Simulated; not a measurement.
ScSiO in space group P4/nmm (No. 129; Sc on 2c, Si on 2a, O on 2c) at seven volumes, the unnamed program at the PBEsol level (PAW), shape and atoms relaxed at each. One row is withheld.

| V (Å³/atom) | P (GPa) |
|---|---|
| 11.801 | 15.92 |
| 12.190 | 9.71 |
| 12.579 | ? |
| 12.968 | 0.00 |
| 13.357 | -3.75 |
| 13.746 | -6.89 |
| 14.135 | -9.49 |

Fit the shown pressures and predict the withheld one.

Third-order Birch–Murnaghan: P = (3/2)B₀(x^(7/2) − x^(5/2))[1 + (3/4)(B′ − 4)(x − 1)] with x = (V₀/V)^(2/3). Least squares on the six rows gives V₀ = 12.968 Å³/atom, B₀ = 135.2 GPa, B′ = 4.73. At V = 12.579, x = 1.0205 and P = 4.43 GPa. The run itself gave 4.45 GPa.

The start of the workflow was typed in or built on a structure type; neither database checked (COD, Materials Project) lists it. Whether it is the stable phase at ambient conditions was not checked. Symmetry was held in the PBEsol relaxation; phonons show weakly imaginary modes. The run is not spin-polarised.

Potentials: the earlier of the program's two PAW sets. The files were generated under PBE; for other functionals the program regenerates the frozen cores, and for LDA and PBEsol the local potential too.
